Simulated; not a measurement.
Calculated with an electronic-structure code: SrMgF₄, vacancy hop by nudged elastic band

Input:

```yaml
crystal:
  lattice:
    - [7.944532, 0.0, 0.0]
    - [1.986133, -7.308888, 0.0]
    - [0.0, 0.0, -5.688502]
  atoms:
    - { symbol: Sr, position: [0.17367685, 0.31694023, 0.9603798] }
    - { symbol: Sr, position: [0.32843602, 0.68159479, 0.45563156] }
    - { symbol: Mg, position: [0.46092149, 0.1622685, 0.40767889] }
    - { symbol: Mg, position: [0.04037007, 0.83267162, 0.9009227] }
    - { symbol: F, position: [0.421971, 0.31948731, 0.69240416] }
    - { symbol: F, position: [0.08038706, 0.67666157, 0.18762458] }
    - { symbol: F, position: [0.01557616, 0.93726629, 0.56960745] }
    - { symbol: F, position: [0.47716007, 0.06345856, 0.06897565] }
    - { symbol: F, position: [0.09763659, 0.59534641, 0.7107811] }
    - { symbol: F, position: [0.20954215, 0.16631532, 0.39278281] }
    - { symbol: F, position: [0.29089484, 0.82837144, 0.88357163] }
    - { symbol: Sr, position: [0.67299597, 0.3147818, 0.95284234] }
    - { symbol: Sr, position: [0.83282913, 0.68132774, 0.45992999] }
    - { symbol: Mg, position: [0.9611199, 0.16808161, 0.40409714] }
    - { symbol: Mg, position: [0.54033586, 0.83775885, 0.90158849] }
    - { symbol: F, position: [0.91980587, 0.3234037, 0.68483798] }
    - { symbol: F, position: [0.57550058, 0.68179681, 0.18686396] }
    - { symbol: F, position: [0.51544571, 0.93427828, 0.57810653] }
    - { symbol: F, position: [0.98483305, 0.0681962, 0.07024894] }
    - { symbol: F, position: [0.903588, 0.3996503, 0.20819698] }
    - { symbol: F, position: [0.59955825, 0.6023076, 0.71432519] }
    - { symbol: F, position: [0.70777499, 0.17199355, 0.38616407] }
    - { symbol: F, position: [0.78786909, 0.83036578, 0.89135523] }
kpoints:
  mp_grid: { grid: [2, 2, 3] }
magnetization:
  spin_polarized: false
scf:
  occupations: { method: fermi_dirac, width: 0.05 }
hamiltonian:
  pseudopotentials: { kind: paw }
  xc: pbe
basis:
  ecutwfc: 420
neb:
  images: 3
  relax_end_points: true
  climbing: true
  f_tol: 0.1
  max_iterations: 40
  order_check: false
  final_atoms:
    - { symbol: Sr, position: [0.17367685, 0.31694023, 0.9603798] }
    - { symbol: Sr, position: [0.32843602, 0.68159479, 0.45563156] }
    - { symbol: Mg, position: [0.46092149, 0.1622685, 0.40767889] }
    - { symbol: Mg, position: [0.04037007, 0.83267162, 0.9009227] }
    - { symbol: F, position: [0.421971, 0.31948731, 0.69240416] }
    - { symbol: F, position: [0.39983767, 0.4014732, 0.21281612] }
    - { symbol: F, position: [0.01557616, 0.93726629, 0.56960745] }
    - { symbol: F, position: [0.47716007, 0.06345856, 0.06897565] }
    - { symbol: F, position: [0.09763659, 0.59534641, 0.7107811] }
    - { symbol: F, position: [0.20954215, 0.16631532, 0.39278281] }
    - { symbol: F, position: [0.29089484, 0.82837144, 0.88357163] }
    - { symbol: Sr, position: [0.67299597, 0.3147818, 0.95284234] }
    - { symbol: Sr, position: [0.83282913, 0.68132774, 0.45992999] }
    - { symbol: Mg, position: [0.9611199, 0.16808161, 0.40409714] }
    - { symbol: Mg, position: [0.54033586, 0.83775885, 0.90158849] }
    - { symbol: F, position: [0.91980587, 0.3234037, 0.68483798] }
    - { symbol: F, position: [0.57550058, 0.68179681, 0.18686396] }
    - { symbol: F, position: [0.51544571, 0.93427828, 0.57810653] }
    - { symbol: F, position: [0.98483305, 0.0681962, 0.07024894] }
    - { symbol: F, position: [0.903588, 0.3996503, 0.20819698] }
    - { symbol: F, position: [0.59955825, 0.6023076, 0.71432519] }
    - { symbol: F, position: [0.70777499, 0.17199355, 0.38616407] }
    - { symbol: F, position: [0.78786909, 0.83036578, 0.89135523] }
```

Launch command:

```bash
dft run input.yaml --threads 4 --pin off --max-ram 8192MiB --backend cpu --events-out ev --progress --plain --runs-dir out
```

Origin of the cell: a database entry, scaled a little.

The cell is 2×1×1 cells of SrMgF4 with one F taken out; atom 6 (F) hops into the empty site, 2.83 Å away before the end points are relaxed. All atoms were shaken by about 0.02 Å first.

Output (shortened):

```
Warning: neb: disabling space-group detection — the band's intermediate images generally break the endpoint symmetry, so no spatial operation reduces the k-mesh or symmetrises the density, ex […]
Pseudopotentials: kind: paw
Pseudopotential: Sr, paw, valence charge 10, recommended cutoff 420 eV (normal), Sr.paw
Pseudopotential: Mg, paw, valence charge 10, recommended cutoff 420 eV (normal), Mg.paw
Pseudopotential: F, paw, valence charge 7, recommended cutoff 420 eV (normal), F.paw
Functional definition: PBE
  exchange = pbe_x(kappa = kappa, mu = beta*pi^2/3)
  correlation = pbe_c(beta = beta)
parallel-image band execution: 2 concurrent image workers
NEB image 0
Crystal: 23 atoms, lattice volume = 330.307 Å³
Basis set: ecut = 420 eV, 6459 PW (Γ), exchange–correlation on 108×108×80 points (8 copies of the dense FFT grid, shifted against one another)
[… 9 lines left out …]
Initial density: superposition of atomic densities (neutral atoms: chi_scale 0, normalization atom), corrected by the library's trained network
Functional: x = pbe(κ = 0.804, μ = 0.219515), c = pbe(β = 0.066725)
SCF iter   1: F=—  HF=-34037.926590 eV  Δρ=3.72e-3  dr2=1.59e-1  defer=18
SCF iter   2: F=—  HF=-34037.910694 eV  Δρ=4.12e-3  dr2=9.39e-2  defer=143
SCF iter   3: F=—  HF=-34037.894179 eV  Δρ=3.57e-3  dr2=5.25e-2  defer=143
[… 9 lines left out …]
SCF iter  13: F=—  HF=-34037.889974 eV  Δρ=1.12e-5  dr2=4.58e-7  defer=143
SCF iter  14: F=—  HF=-34037.889974 eV  Δρ=6.61e-6  dr2=1.82e-7  defer=143
SCF iter  15: F=-34037.889974 eV  HF=-34037.889974 eV  Δρ=4.30e-6  dr2=9.16e-8
NEB iter   1: max|band force component| = 2.306e0 eV/Å  barrier→ = 1.3963 eV  barrier← = 1.4630 eV  Δτ_max = 0.1719 Å  (76 SCF iters)
NEB iter   2: max|band force component| = 5.810e-1 eV/Å  barrier→ = 1.0219 eV  barrier← = 1.0886 eV  Δτ_max = 0.0628 Å  (33 SCF iters)
NEB iter   3: max|band force component| = 2.319e-1 eV/Å  barrier→ = 0.9443 eV  barrier← = 1.0110 eV  CI = image 2  Δτ_max = 0.0658 Å  (31 SCF iters)
NEB iter   4: max|band force component| = 1.784e-1 eV/Å  barrier→ = 0.9171 eV  barrier← = 0.9838 eV  CI = image 2  Δτ_max = 0.0294 Å  (27 SCF iters)
NEB iter   5: max|band force component| = 7.265e-2 eV/Å  barrier→ = 0.9097 eV  barrier← = 0.9764 eV  CI = image 2  Δτ_max = 0.0422 Å  (26 SCF iters)
NEB iter   6: max|band force component| = 8.678e-2 eV/Å  barrier→ = 0.9033 eV  barrier← = 0.9700 eV  CI = image 2  Δτ_max = 0.0365 Å  (8 SCF iters)
NEB iter   7: max|band force component| = 1.296e-1 eV/Å  barrier→ = 0.8985 eV  barrier← = 0.9652 eV  CI = image 2  Δτ_max = 0.0829 Å  (8 SCF iters)
NEB iter   8: max|band force component| = 1.556e-1 eV/Å  barrier→ = 0.8922 eV  barrier← = 0.9589 eV  CI = image 2  Δτ_max = 0.0425 Å  (28 SCF iters)
NEB iter   9: max|band force component| = 1.156e-1 eV/Å  barrier→ = 0.8866 eV  barrier← = 0.9533 eV  CI = image 2  Δτ_max = 0.0425 Å  (29 SCF iters)
NEB iter  10: max|band force component| = 1.117e-1 eV/Å  barrier→ = 0.8807 eV  barrier← = 0.9474 eV  CI = image 2  Δτ_max = 0.0424 Å  (30 SCF iters)
NEB iter  11: max|band force component| = 1.246e-1 eV/Å  barrier→ = 0.8742 eV  barrier← = 0.9409 eV  CI = image 2  Δτ_max = 0.0419 Å  (29 SCF iters)
NEB iter  12: max|band force component| = 1.355e-1 eV/Å  barrier→ = 0.8673 eV  barrier← = 0.9340 eV  CI = image 2  Δτ_max = 0.0832 Å  (28 SCF iters)
NEB iter  13: max|band force component| = 1.075e-1 eV/Å  barrier→ = 0.8574 eV  barrier← = 0.9241 eV  CI = image 2  Δτ_max = 0.0833 Å  (30 SCF iters)
NEB iter  14: max|band force component| = 9.630e-2 eV/Å  barrier→ = 0.8502 eV  barrier← = 0.9169 eV  CI = image 2  Δτ_max = 0.0522 Å  (27 SCF iters)
NEB iter  15: max|band force component| = 9.671e-2 eV/Å  barrier→ = 0.8447 eV  barrier← = 0.9114 eV  CI = image 2  Δτ_max = 0.0392 Å  (8 SCF iters)
NEB iter  16: max|band force component| = 1.365e-1 eV/Å  barrier→ = 0.8427 eV  barrier← = 0.9094 eV  CI = image 2  Δτ_max = 0.0834 Å  (8 SCF iters)
NEB iter  17: max|band force component| = 1.454e-1 eV/Å  barrier→ = 0.8427 eV  barrier← = 0.9094 eV  CI = image 2  Δτ_max = 0.0290 Å  (30 SCF iters)
NEB iter  18: max|band force component| = 5.379e-2 eV/Å  barrier→ = 0.8422 eV  barrier← = 0.9089 eV  CI = image 2  Δτ_max = 0.0000 Å  (25 SCF iters)
--- NEB band (5 images, 18 band iterations, 481 SCF iterations, 144 more in tests of the images' electronic states and relaxations of end points) ---
  forward barrier  = 0.842154 eV
  backward barrier = 0.908859 eV
  lagrangian_above_aufbau_ev (what the smearing adds, to first order; not taken off the barriers): saddle image -0.006212 eV, end points -0.015129 and -0.013696 eV
  climbing image's point = of an order that was not read
  energies are F+E_penalty+E_count in eV, relative to image 0
  image     s (Å)  Δ vs image 0  max|band force component| (eV/Å)
      0    0.0000      0.000000                                 —
      1    0.9207      0.126790                          3.877e-2
  *   2    1.8417      0.842154                          1.624e-2
      3    2.8753      0.207482                          5.379e-2
      4    3.9090     -0.066706                                 —
```

The converged band:

```tsv
image	path over all atoms (Å)	ΔF (eV)	F x	y	z (Å)
0	0.00	0.000	2.05	-4.99	-1.14
1	0.92	0.127	2.33	-4.65	-0.97
2	1.84	0.842	2.81	-3.93	-0.93
3	2.88	0.207	3.45	-3.17	-1.10
4	3.91	-0.067	3.85	-2.97	-1.23
```

Highest image (2), forces in eV/Å:

```xyz
23
Lattice="7.945 0.000 0.000 1.986 -7.309 0.000 0.000 0.000 -5.689" Properties=species:S:1:pos:R:3:forces:R:3 pbc="T T T" image=2
Sr    1.931   -2.160   -5.274   -0.012   -0.002    0.001
Sr    4.004   -4.807   -2.739   -0.001   -0.002    0.002
Mg    3.983   -1.073   -2.364    0.004    0.002    0.008
Mg    2.016   -6.058   -5.178   -0.006   -0.008    0.001
F     3.994   -2.411   -3.826    0.000    0.000   -0.002
F     2.813   -3.929   -0.930   -0.001   -0.001   -0.001
F     1.542   -6.889   -3.344    0.002    0.002    0.000
F     3.985   -0.651   -0.396   -0.001   -0.002   -0.001
F     1.913   -4.402   -4.041    0.003    0.002   -0.001
F     2.010   -1.169   -2.280    0.001    0.000   -0.011
F     4.017   -6.264   -4.810    0.002    0.004   -0.003
Sr    6.034   -2.288   -5.333    0.011    0.000   -0.002
Sr    7.960   -4.903   -2.481    0.001    0.008   -0.003
Mg    7.912   -1.180   -2.243    0.000   -0.002    0.008
Mg    6.022   -6.087   -5.263    0.000    0.000   -0.007
F     7.923   -2.394   -3.793   -0.001   -0.005   -0.001
F     5.800   -4.896   -1.150    0.001    0.002    0.000
F     6.422   -6.838   -3.411   -0.004   -0.001    0.000
F     7.922   -0.536   -0.327    0.003    0.004   -0.005
F     8.010   -2.931   -1.080    0.001   -0.002    0.000
F     6.054   -4.411   -4.134   -0.002    0.001    0.001
F     5.881   -1.580   -2.027   -0.002    0.003   -0.002
F     8.018   -5.880   -5.716   -0.001   -0.002    0.016
```

Barrier of this path: 0.84 eV forwards, 0.91 eV backwards, after 18 band iterations.

Caveats: no moments, though an odd count or open d shells may carry them; the k mesh is coarse if the cell is a metal; a small cell with a neutral vacancy and no spin, whose shape can make like sites unlike; the cell is held at a rescaled volume, and strain moves barriers; the hop was drawn among near neighbours and need not be the easiest path; few images and a loose tolerance, and neither the top nor the ends were tested for their order.

Time: 9.8 min on 4 threads of Intel(R) Xeon(R) Platinum 8375C CPU @ 2.90GHz (Ice Lake) (shared host), peak memory 1.7 GiB, from the program's own first density.
